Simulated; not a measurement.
Consider the following.

SrNiF6:
```cif
data_F18Ni3Sr3
_chemical_formula_sum 'Sr3 Ni3 F18'
_space_group_name_H-M_alt 'R-3m :H'
_space_group_IT_number 166
_space_group_name_Hall '-R 3 2"'
_cell_length_a 6.94121
_cell_length_b 6.94121
_cell_length_c 6.48122
_cell_angle_alpha 90.000
_cell_angle_beta 90.000
_cell_angle_gamma 120.000
loop_
_atom_site_label
_atom_site_type_symbol
_atom_site_symmetry_multiplicity
_atom_site_Wyckoff_symbol
_atom_site_fract_x
_atom_site_fract_y
_atom_site_fract_z
_atom_site_occupancy
Sr1 Sr 3 b 0.00000 0.00000 0.50000 1
Ni1 Ni 3 a 0.00000 0.00000 0.00000 1
F1 F 18 h 0.11642 0.23284 0.16443 1
```
(The calculation used a cell of 8 atoms; values per cell refer to that cell.)

This is the LDA-relaxed structure.

Problem. All from LDA (plane waves, PAW), unless another level is named. Give the Born charges (a third of the trace).

Solution. Sr +2.85, Ni +2.36, F -0.87 e.

Problem. What about the electronic dielectric constant ε∞ (DFPT)?

Solution. 3.37 (xx = yy), 3.86 (zz).

The first step of the workflow began from a Materials Project structure, measured or hypothetical; the Crystallography Open Database files this formula in space group No. 166, but the cells were not matched. Whether it is the stable phase at ambient conditions was not checked. Symmetry was held in the LDA relaxation. At this level the phase is dynamically unstable (imaginary phonons). No spin polarisation was allowed. No Hubbard U is applied. Scalar-relativistic: spin–orbit coupling is off unless named, which matters more the heavier the elements.

Potentials: the later of the program's two PAW sets.
